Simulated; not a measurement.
# Which starts lead to the lowest MnC₆ cell?

Computed with an electronic-structure code, DFT PBE, scalar-relativistic, plane waves, PAW. The screen uses 420 eV, coarse Γ-centred meshes (up to 0.6 Å⁻¹ on the start cell), Gaussian smearing of 0.2 eV, tolerances of 0.08 eV/Å and 0.8 GPa and 16 steps at most, with the symmetry of each start kept. Magnetic atoms start with parallel moments. Energies are free energies per atom, good to about 0.1 eV/atom between metallic cells, end volumes are rough, and groups of ends are read at 0.1 Å.

The candidates are structure types from databases with the species swapped and random cells on Wyckoff sites, with guessed sizes. Not shown: 5 further candidates, unfinished, in doubt or set aside.

```tsv
#	made from	sites	V start (Å³/atom)
1	random sites (P6/mmm)	Mn 1a; C 4h, 2d	13.0
2	random sites (Cmmm)	Mn 2d; C 4j, 4g, 4f	13.0
3	random sites (Pm-3m)	Mn 1b; C 3c, 3d	15.1
4	SmB6 cell (Pm-3m)	Mn 1b; C 6e	12.3
5	random sites (P4/mmm)	Mn 1d; C 4l, 2g	15.2
6	random sites (Cmmm)	Mn 2c; C 4i, 4l, 4f	15.4
7	random sites (Pm-3)	Mn 1b; C 6g	12.4
8	SmC6 cell (P6/mmm)	Mn 1a; C 6k	10.4
9	random sites (Cmmm)	Mn 2a; C 8m, 4j	13.8
10	random sites (P6/mmm)	Mn 1a; C 1b, 3f, 2d	15.4
11	random sites (P4mm)	Mn 1a; C 1b, 4f, 1a	15.5
12	random sites (P6/mmm)	Mn 1b; C 3g, 2d, 1a	14.4
13	MoCl6 cell (P-31m)	Mn 1b; C 6k	12.6
14	random sites (I4/mmm)	Mn 2b; C 8g, 4e	14.4
15	YbB6 cell (Pm-3m)	Mn 1a; C 6f	13.1
16	random sites (Fm-3m)	Mn 4a; C 24d	12.9
17	random sites (P4mm)	Mn 1b; C 4d, 2c	14.1
18	random sites (Cmmm)	Mn 2b; C 2c, 8q, 2d	15.3
```

Question: What does the screen give?

Answer: The lowest end has space group P6/mmm (No. 191) and 8.6 Å³/atom; only candidate 8 reaches it. The lowest start before relaxing, candidate 8, is that one.

| # | E start (eV/atom) | E end (eV/atom) | end group | V end (Å³/atom) | finished | same end as |
| --- | --- | --- | --- | --- | --- | --- |
| 8 | 0.09 | 0.00 | P6/mmm | 8.6 | yes | - |
| 14 | 3.60 | 0.89 | I4/mmm | 13.3 | stopped early | - |
| 2 | 2.50 | 0.94 | Cmmm | 12.2 | stopped early | - |
| 6 | 2.56 | 0.96 | Cmmm | 7.9 | stopped early | - |
| 11 | 3.00 | 1.11 | P4mm | 10.9 | stopped early | - |
| 12 | 1.50 | 1.15 | P6/mmm | 10.5 | yes | - |
| 9 | 2.61 | 1.16 | Cmmm | 8.2 | stopped early | - |
| 17 | 3.63 | 1.59 | P4mm | 9.9 | yes | - |
| 13 | 3.61 | 1.65 | P6/mmm | 6.5 | yes | - |
| 18 | 2.89 | 1.72 | Cmmm | 10.4 | yes | - |
| 1 | 2.67 | 1.77 | P6/mmm | 10.4 | yes | - |
| 4 | 2.88 | 2.21 | Pm-3m | 8.5 | yes | - |
| 15 | 3.00 | 2.21 | Pm-3m | 8.5 | yes | 4 |
| 7 | 3.02 | 2.28 | Pm-3 | 12.2 | yes | - |
| 3 | 3.71 | 2.52 | Pm-3m | 8.1 | yes | - |
| 5 | 3.36 | 2.54 | P4/mmm | 20.5 | yes | - |
| 16 | 3.61 | 2.66 | Fm-3m | 7.2 | yes | - |
| 10 | 2.80 | 2.71 | P6/mmm | 13.8 | yes | - |

Energies count from the lowest end; groups are read at 0.1 Å. Cells stopped early, at the step cap or the time limit, are upper bounds. Ends are matched loosely, so a merged end can be a slightly distorted copy, and ends listed apart can be strained forms of one structure.

No dispersion correction is applied, so the spacing and binding between layers, chains or molecules are poorly described (P4mm), and this can change margins and order among such cells. Other magnetic orders may lie lower. The runs shown took about 13 CPU minutes on Intel(R) Xeon(R) 6975P-C (Granite Rapids), a shared host. Some candidate types were left out of the draw beforehand, so a known form may be missing.
